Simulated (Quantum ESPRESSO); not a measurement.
```
CaI2
1.0
    4.52897     0.00000     0.00000
   -2.26448     3.92220     0.00000
    0.00000     0.00000     7.20983
Ca I
1 2
Direct
  0.00000   0.00000   0.00000
  0.33333   0.66667   0.23875
  0.66667   0.33333   0.76125
```
The cell was made here from a computed Materials Project entry: I2 and its equivalents moved by 0.04 Å along (0.00, 0.00, -1.00), space group kept. The parent is CaI2 in P-3m1; whether this form has been observed was not checked. Stability against distortions was not tested. The layers lie 3.8 Å apart; this gap hangs on dispersion, and neither it nor the stacking was checked against the measured crystal.

A lattice sum over point charges, one formal value an element (Ca +2, I -1), with no Sternheimer factor, costs far less than a self-consistent run. Taken along the main axis of each site's self-consistent tensor, it gives:

```tsv
site	V along that axis, point charges (a.u.)
Ca (atom 1)	-0.013
I (atoms 2, 3)	-0.003
```

### Question
How do the values of PBE PAW (JTH datasets; density from pw.x of a modified build of Quantum ESPRESSO, gradients reconstructed from it by a script) compare?

### Answer
```tsv
site	Vzz, PAW (a.u.)	PAW over point charges
Ca	0.050	-3.9
I	-0.364	110
```
Along that axis the sign differs on Ca.  Cores are frozen. Ca, I had no test against all-electron runs. Spin–orbit coupling is left out, a limit on I.
